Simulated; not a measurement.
The relaxed structure here is a generated cell of TiC: the first start was made by a random draw of sites in a space group, and the end was not matched to a known phase here, so it may be hypothetical. Known forms of TiC include space group No. 225.

A relaxed structure of TiC. Space group P4/mmm (No. 123). Level of theory: PBE (plane waves to 420 eV, PAW, scalar-relativistic).

Space group P4/mmm (No. 123); a = b = 2.576 Å, c = 4.165 Å, α = β = γ = 90.00°

| atom | site | symmetry | x | y | z |
|---|---|---|---|---|---|
| C | 1d | 4/mmm | 0.5000 | 0.5000 | 0.5000 |
| Ti | 1c | 4/mmm | 0.5000 | 0.5000 | 0.0000 |

For TiC, the volume per atom is 13.81 Å³. The band gap is zero (metallic), the density of states at the Fermi level is about 0.78 states/eV/atom (0.05 eV Fermi–Dirac broadening, 18×18×11 k-mesh) and the shortest distances is C–Ti 2.08 Å; C–C 2.58 Å; Ti–Ti 2.58 Å. The k-mesh comes out as 18×18×11.

Band energies at high-symmetry points (eV from the Fermi level; labels of this space group; no spin-orbit coupling), from −5 eV up to 1.3 eV:

| point | energies |
|---|---|
| Γ | -2.45 -1.72 -0.88 |
| X | -3.51 -0.38 -0.38 0.22 |
| M | -2.07 -1.35 -1.35 0.78 0.78 |
| Z | -4.76 -2.05 -0.85 |
| R | -4.37 -2.78 -0.37 |
| A | -2.55 -2.55 -1.93 -1.78 |

No spin polarisation in the result.

The run could not lose the symmetry of its start: the end is stationary, and may be a saddle point rather than a minimum.
